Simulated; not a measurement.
AlN:
```
AlN
1.0
    0.00000     2.02266     2.02266
    2.02266     0.00000     2.02266
    2.02266     2.02266     0.00000
Al N
1 1
Cartesian
  0.00000   0.00000   0.00000
  2.02266   2.02266   2.02266
```

Relaxed with PBEsol.

Task: Decompose the optical modes at the zone centre into irreducible representations, and say which are infrared and Raman allowed.

Result: Point group m-3m: Γ_opt = T1u. Infrared: T1u. Raman: none.

Task: Assign frequencies (DFPT, DFT-PBEsol with PAW potentials; without the LO–TO term).

Result: T1u 463 cm⁻¹.

Space group Fm-3m (rock salt). This is a known high-pressure phase of the composition, computed here at zero pressure and temperature. Symmetry was held in the PBEsol relaxation; phonons on a q-mesh show no instability. The volume moved by -16 % from the start of the relaxation.

Potentials: the later of the program's two PAW sets.
